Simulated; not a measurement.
Rb2CeO3 in space group C2/m (No. 12; Pearson symbol mS24), PBE (plane waves, PAW), all energies at zero smearing, with the estimated change up to a 700 eV cutoff added, with one set of potentials and settings (totals compare only within such a set). Cell of 12 atoms (4 Rb, 2 Ce, 6 O): -29638.545 eV.

| element | reference phase | E (eV/atom) |
|---|---|---|
| Rb | Cmcm, 2 atoms in the cell | -3267.3525 |
| Ce | Fm-3m, 1 atoms in the cell | -6575.5970 |
| O | C2/m, 4 atoms in the cell, spin-polarised | -565.0000 |

Formation energy per atom, worked out: (-29638.545 − 4×(-3267.3525) − 2×(-6575.5970) − 6×(-565.0000))/12 = -2.328 eV/atom (-225 kJ per mol of atoms), at 0 K, without zero-point energy or fitted corrections.

The first step of the workflow began from a Materials Project structure, measured or hypothetical; the Crystallography Open Database copy checked does not list it. Its standing as an ambient phase is unchecked. The PBE relaxation kept the symmetry of its start; whether a distortion lowers the energy is not shown. No spin polarisation was allowed. The 4f shell is in the valence. No Hubbard U is applied. The references are the lowest solids computed at this level, not always the standard phases (solids in place of the gases). Spin–orbit coupling is left out wherever it is not named.

Potentials: the later of the program's two PAW sets.
